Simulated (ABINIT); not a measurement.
ABINIT input for CsCdF$_{3}$, PBE with JTH PAW datasets:

```
pp_dirpath "./pseudo"
pseudos "Cs.GGA_PBE-JTH.xml, Cd.GGA_PBE-JTH.xml, F.GGA_PBE-JTH.xml"

acell 3*1.0 angstrom
rprim
    4.486810000000     0.000000000000     0.000000000000
    0.000000000000     4.486810000000     0.000000000000
    0.000000000000     0.000000000000     4.486810000000
ntypat 3
znucl 55 48 9
natom 5
typat 1 2 3 3 3
xred
    0.000000000000     0.000000000000     0.000000000000
    0.500000000000     0.500000000000     0.500000000000
    0.000000000000     0.500000000000     0.500000000000
    0.500000000000     0.000000000000     0.500000000000
    0.500000000000     0.500000000000     0.000000000000
tolsym 1e-5
chksymtnons 0
chkprim 0

ecut 22.5
pawecutdg 45
pawovlp 20
ngkpt 5 5 5
nshiftk 1
shiftk 0 0 0
nband 24
occopt 7
tsmear 0.001
diemac 8
tolvrs 1e-10
nstep 90

nucefg 2
quadmom 0.00343 0 0
nucfc 1
prtwf 0
prtden 0
prteig 0
prtebands 0
prtgsr 0
```

The geometry is a computed Materials Project entry, not a measured one. It is CsCdF3 in Pm-3m; whether this form has been observed was not checked. Stability against distortions was not tested.

Each row changes or adds one setting. The quadmom values are sizes without sign and don't touch the SCF cycle. The limit is 90 steps. Cost ratios are rough, from a shared machine.  

| setting typed | SCF steps | k-points | converged | rough cost ratio |
|---|---|---|---|---|
| as in the input | 28 | 10 | yes | about 1 |
| diemac = 1 | 21 | 10 | yes | about 1 |
| diemac = 1000 | 23 | 10 | yes | about 1 |
| diemac = 16 | 23 | 10 | yes | about 1 |
| diemac = 2 | 22 | 10 | yes | about 1 |
| diemac = 4 | 27 | 10 | yes | about 1 |
| diemix = 0.2 | 37 | 10 | yes | about 1 |
| diemix = 0.4 | 24 | 10 | yes | about 1 |
| iscf = 12 | 49 | 10 | yes | about 1 |
| kptopt = 2 | 25 | 63 | yes | 6 |
| nline = 2 | 89 | 10 | yes | 2 |

Fewest SCF steps among converged rows: 21 (diemac = 1); most steps: 89 (nline = 2). Steps of different solvers differ in work.
